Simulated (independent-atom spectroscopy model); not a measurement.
## X-ray fluorescence of Na₂Tl

Material: Na₂Tl, density 4.684 g/cm³ (from a DFT-relaxed cell). Calculated with the Sherman equation for a thick sample under monochromatic light: primary fluorescence only, ideal detector. Only a fixed set of main lines is modelled (Kα, Kβ; from Sc Lℓ, Lη, Lα, Lβ1-4,6,15, Lγ1-3; from Gd Mα and Mβ, which are rough), and Siegbahn partners within 80 eV are merged at their weighted mean. Lines under 1 keV or 0.3 % are left out.

Input settings:

```yaml
task: "xrf"
elements: ["Na", "Tl"]
counts: [2, 1]
density: 4.684   # g/cm^3
photon_energy: 22.163   # keV
incidence_angle: 45   # deg
take_off_angle: 45   # deg
```

Conditions: 22.163 keV photons, incidence 45°, take-off 45° from the surface.

| energy (keV) | assignment | relative intensity | depth (μm) |
| --- | --- | --- | --- |
| 2.270 | Tl Mα1,2 | 2.4 | 1.5 |
| 2.362 | Tl Mβ | 1.6 | 1.6 |
| 8.953 | Tl Lℓ | 4.5 | 7.9 |
| 10.172 | Tl Lα2 | 11.2 | 9.8 |
| 10.268 | Tl Lα1 | 100.0 | 10 |
| 10.994 | Tl Lη | 1.9 | 11 |
| 11.812 | Tl Lβ6 | 1.8 | 12 |
| 11.931 | Tl Lβ4 | 8.2 | 13 |
| 12.213 | Tl Lβ1 | 82.6 | 13 |
| 12.269 | Tl Lβ2,15 | 27.7 | 13 |
| 12.390 | Tl Lβ3 | 9.6 | 13 |
| 14.291 | Tl Lγ1 | 12.6 | 9.8 |
| 14.625 | Tl Lγ2 | 1.7 | 10 |
| 14.738 | Tl Lγ3 | 1.7 | 8.3 |

The depth is the 1/e sampling depth of each line in this geometry.

No peak is listed for Na: its lines are not excited, lie outside the range or fall under the cut.
